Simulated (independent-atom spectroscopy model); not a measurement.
Simulated ion backscattering from a thin film (Rutherford cross sections with L'Ecuyer screening, mean atomic weights, no energy loss or resonances); ideal resolution, and atoms about as light as the ion give no peak. Conditions: 2.3 MeV ⁴He ions, scattering angle 160°.

Task: Which composition gives this spectrum?

```tsv
energy (keV)	relative intensity
1413	3.7
1978	29.6
2135	100.0
```

In this model the signal per atom, relative to the largest, is 0.0366 for the peak at 1413, 0.296 for the peak at 1978, 1.00 for the peak at 2135.

A. Bi₂Rh₃S
B. Bi₂Rh₃S₂
C. Bi₂Rh₂S₃
D. BiRhS

Result: D. Assignments: 1413 S, 1978 Rh, 2135 Bi. Intensity over signal per atom gives S 3.7/0.0366 ≈ 100, Rh 29.6/0.296 ≈ 100, Bi 100.0/1.00 ≈ 100, in the ratio 1 : 1 : 1.
